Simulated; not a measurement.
Input, command and steps of a relaxation.

```yaml
crystal:
  lattice:
    - [2.798002624, 0.0, 0.0]
    - [-1.399001312, 2.4231413523, 0.0]
    - [0.0, 0.0, 6.5981398153]
  atoms:
    - { symbol: B, position: [0.0, 0.0, 0.0] }
    - { symbol: B, position: [0.3333333333, 0.6666666667, 0.4656105367] }
    - { symbol: B, position: [0.6666666667, 0.3333333333, 0.5343894633] }
    - { symbol: Cu, position: [0.3333333333, 0.6666666667, 0.7828552076] }
    - { symbol: Cu, position: [0.6666666667, 0.3333333333, 0.2171447924] }
basis:
  ecutwfc: 420
kpoints:
  mp_grid: { grid: [12, 12, 6] }
hamiltonian:
  xc: pbesol
scf:
  occupations: { method: gaussian, width: 0.1 }
output:
  forces: true
  stress: true
  eigenvalues: true
relax:
  adjacent_minimum: "off"
  f_tol: 0.01
  max_steps: 60
  cell: { stress_tol: 0.1 }
```

```bash
dft run input.yaml --threads 1 --pin off --max-ram 2560MiB --backend cpu --events-out ev --progress --plain --runs-dir out
```

Level of theory: DFT PBEsol, scalar-relativistic, plane waves, PAW.

Of 4 frames 3 are shown, positions in Å and forces in eV/Å; the SCF threshold varies from step to step. Steps run on the plane waves of an earlier cell, with a Pulay correction in the pressure. The basis is chosen afresh for the last frame, the zero of the energies, and at times for earlier ones too; energy and pressure step there, also at an unchanged geometry.

```xyz
5
Lattice="2.7980 0.0000 0.0000 -1.3990 2.4231 0.0000 0.0000 0.0000 6.5981" Properties=species:S:1:pos:R:3:forces:R:3 pbc="T T T" step=1 free_energy_over_end_meV_per_atom=0.16 pressure_GPa=0.37
B     0.0000    0.0000    0.0000    0.0000    0.0000    0.0000
B     0.0000    1.6154    3.0722    0.0000    0.0000   -0.0832
B     1.3990    0.8077    3.5260    0.0000    0.0000    0.0832
Cu    0.0000    1.6154    5.1654    0.0000    0.0000    0.0308
Cu    1.3990    0.8077    1.4328    0.0000    0.0000   -0.0308
5
Lattice="2.8004 0.0000 0.0000 -1.4002 2.4252 0.0000 0.0000 0.0000 6.5926" Properties=species:S:1:pos:R:3:forces:R:3 pbc="T T T" step=2 free_energy_over_end_meV_per_atom=0.08 pressure_GPa=0.15
B     0.0000    0.0000    0.0000    0.0000    0.0000    0.0000
B     0.0000    1.6168    3.0681    0.0000    0.0000   -0.0552
B     1.4002    0.8084    3.5246    0.0000    0.0000    0.0552
Cu    0.0000    1.6168    5.1623    0.0000    0.0000    0.0192
Cu    1.4002    0.8084    1.4303    0.0000    0.0000   -0.0192
5
Lattice="2.8034 0.0000 0.0000 -1.4017 2.4278 0.0000 0.0000 0.0000 6.5795" Properties=species:S:1:pos:R:3:forces:R:3 pbc="T T T" step=4 free_energy_over_end_meV_per_atom=0.00 pressure_GPa=0.00
B     0.0000    0.0000    0.0000    0.0000    0.0000    0.0000
B     0.0000    1.6185    3.0587    0.0000    0.0000   -0.0064
B     1.4017    0.8093    3.5209    0.0000    0.0000    0.0064
Cu    0.0000    1.6185    5.1545    0.0000    0.0000   -0.0048
Cu    1.4017    0.8093    1.4250    0.0000    0.0000    0.0048
```

Time: 27 s on 1 thread of Arm Neoverse V2, with other jobs on the host, peak memory 0.39 GiB.